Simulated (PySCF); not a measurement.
**HCdCl (SMILES [Cl][CdH]): values from several kinds of calculation**

| quantity | value | level | conditions |
|---|---|---|---|
| dipole moment | 2.54 D | HF/def2-TZVPD, PySCF | [1] |
| dipole moment | 2.50 D | ωB97X/def2-TZVPD, PySCF | [1] |
| highest occupied level | -11.74 eV | HF/def2-TZVPD, PySCF | [1] |
| highest occupied level | -11.02 eV | ωB97X/def2-TZVPD, PySCF | [1] |
| mean static polarisability | 42.1 bohr³ | HF/def2-TZVPD, PySCF | [1] |
| mean static polarisability | 45.6 bohr³ | ωB97X/def2-TZVPD, PySCF | [1] |
| orbital gap | 13.20 eV | HF/def2-TZVPD, PySCF | [1] |
| orbital gap | 11.93 eV | ωB97X/def2-TZVPD, PySCF | [1] |

[1] gas phase, geometry B3LYP-D3(BJ)/def2-TZVPD.

Levels differ between rows, so values are not all on one footing.
